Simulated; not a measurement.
Relaxed-ion elastic tensor of ZrN in space group Pm-3m (No. 221; Zr on 3c, N on 3d) in GPa (Voigt order), PBEsol in a plane-wave PAW code; density 6.02 g/cm³, 14.51 Å³ per atom.

```csv
,1,2,3,4,5,6
1,343,111,111,0.0,0.0,0.0
2,111,343,111,0.0,0.0,0.0
3,111,111,343,0.0,0.0,0.0
4,0.0,0.0,0.0,49.6,0.0,0.0
5,0.0,0.0,0.0,0.0,49.6,0.0
6,0.0,0.0,0.0,0.0,0.0,49.6
```

Question: Is the crystal mechanically stable?

Answer: Yes: the smallest eigenvalue of C is 49.6 GPa.

Question: Work out the Voigt, Reuss and Hill averages.

Answer: K_V = 188, K_R = 188, K_H = 188; G_V = 76.1, G_R = 64.3, G_H = 70.2 GPa.

Question: Give Young's modulus, Poisson's ratio, Pugh's ratio and the universal anisotropy index.

Answer: E = 9KG/(3K + G) = 187 GPa; ν = 0.33; K/G = 2.68 (ductile by the Pugh limit of 1.75); A_U = 5G_V/G_R + K_V/K_R − 6 = 0.92.

Question: Estimate the sound speeds and the Debye temperature.

Answer: v_l = √((K + 4G/3)/ρ) = 6840 m/s, v_t = √(G/ρ) = 3410 m/s, mean 3830 m/s; Θ = (h/k)(3n/4πV)^(1/3) v_m = 468 K.

Question: Give the Zener ratio and Young's modulus along [100], [110] and [111].

Answer: A = 2C44/(C11 − C12) = 0.43; 1/E = S11 − 2(S11 − S12 − S44/2)Γ with Γ = 0, 1/4, 1/3 gives 288, 157, 137 GPa.

Question: Solve the Christoffel equation for the three sound speeds along [100], [110], [111].

Answer: Eigenvalues of C_ijkl n_j n_l equal ρv². In km/s, slowest first: [100] 2.87, 2.87, 7.54; [110] 2.87, 4.39, 6.77; [111] 3.95, 3.95, 6.50.

The start of the workflow was typed in or built on a structure type; neither database checked (COD, Materials Project) lists it. It is not the phase usual at ambient conditions (space group No. 225). The cell was relaxed with PBEsol under the symmetry of its start; whether a distortion lowers the energy is not shown. The run is not spin-polarised. The volume moved by 17 % from the start of the relaxation. With an odd number of electrons in the cell and no spin polarisation, the count alone makes it a metal. As this level gives no gap, shear constants depend on the k-mesh and smearing (Fermi–Dirac, 0.1 eV here).

Potentials: the earlier of the program's two PAW sets. The files were generated under PBE; for other functionals the program regenerates the frozen cores, and for LDA and PBEsol the local potential too.
